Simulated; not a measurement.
**Co$_{3}$Ge$_{2}$: how the energy converges with the cutoff**

Co$_{3}$Ge$_{2}$, P-6m2, a = 3.902 Å, c = 4.840 Å. The structure is a Materials Project entry; whether it is the stable form wasn't checked. The program: r2SCAN, PAW, cutoff varied, Γ-centred 12×12×8 mesh on 5 atoms, Gaussian smearing 0.10 eV; collinear spin, largest moment 1.3 μB. Single points at one geometry, the cutoff alone changed; ΔE is the energy at zero smearing over the run at 700 eV. The run at 150 eV ended in another magnetic state and is left out. The runs up to 460 eV lie under the cutoff recommended for these PAW datasets.

| cutoff (eV) | ΔE (meV/atom) |
| --- | --- |
| 200 | 16754.66 |
| 250 | 2954.67 |
| 300 | 384.63 |
| 350 | 30.40 |
| 380 | 7.94 |
| 460 | 2.97 |
| 500 | 1.43 |
| 520 | 0.96 |
| 600 | ? |

Problem. Assume ΔE falls exponentially with the cutoff, fit y = ln ΔE against x, the cutoff in eV, to the other rows, and predict the missing value.

Solution. y = 9.726, 7.991, 5.952, 3.414, 2.072, 1.089, 0.358, -0.041. Means x = 370.0, y = 3.8201; Σ(Δx)² = 96200, ΣΔxΔy = -2938; the slope is their ratio. y = 15.12 − 0.03054 x, a factor of ten per 75 eV. At 600 eV this gives ΔE = 0.04 meV/atom. The run gave 0.33, a ratio of 0.12. Between neighbouring rows the decay runs from a factor of ten per 45 eV to one per 187 eV, so one exponential is only a rough guide.

Time and hardware: 11 of the runs behind this (r2SCAN single point; inputs of 5 atoms) needed 70 s to 15 min of wall time each (median 4.5 min), on one thread of Intel Xeon at 2.5 GHz (Skylake/Cascade Lake) or Intel Xeon at 2.7 GHz. Launch command: `dft run input.yaml --threads 1 --pin off --max-ram 2560MiB --backend cpu --events-out ev --progress --plain --runs-dir out`. The hosts were shared, and the program was a development build.
